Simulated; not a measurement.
Clean, relaxed (111) surface of K, space group Fm-3m (No. 225) (top face towards +c; atoms held fixed, by place in the list: 1):

```yaml
crystal:
  lattice:
    - [4.65224, 0.00000, 0.00000]
    - [-2.32612, 4.02896, 0.00000]
    - [0.00000, 0.00000, 20.79854]
  atoms:
    - { symbol: K, position: [0.66667, 0.33333, 0.40868] }
    - { symbol: K, position: [0.33333, 0.66667, 0.59132] }
```

Level of theory: DFT PBEsol, scalar-relativistic, plane waves, PAW. Cutoff 420 eV; k points 6×6×1 on the computed 2-atom cell (Γ-centred); Gaussian smearing, width 0.10 eV; no spin polarisation. The cell repeats along c with a dipole correction in the vacuum.

E_ads counts from the clean slab and the free adsorbate (spin-polarised where it has unpaired electrons); negative means bound. With the adsorbate the cell is lengthened along c to keep the vacuum.

Question: Ga (atom) is put on the top face (one adsorbate per 18.7 Å²) at each of these sites and relaxed. Order them from strongest to weakest binding.
A. top (K) at (0.33, 0.67)
B. bridge (K-K) at (0.83, 0.67)
C. hollow (K-K-K) at (0.00, 0.00)

Answer: C (-1.51 eV), B (-1.43 eV), A (-1.16 eV).

Each end is the local minimum or symmetric point that its start leads to. This isn't the usual crystal structure of K. The slab is only 3.8 Å thick, so the energies aren't converged with thickness.

The adsorbed runs have no spin polarisation, so weakly bound open-shell ends lie too high.

Wall time of the runs, where recorded: PBEsol cell relaxation, 3.1 s on one thread of Intel Xeon 6975P-C (Granite Rapids); PBEsol relaxation (4 runs, 2 to 3 atoms), 7.5 to 79 s each on one thread (processor not recorded); PBEsol single point, 4.8 min on 4 threads (processor not recorded). Each time covers all that its run computed. Some hosts were shared, so the times are rough. The program was a development build.
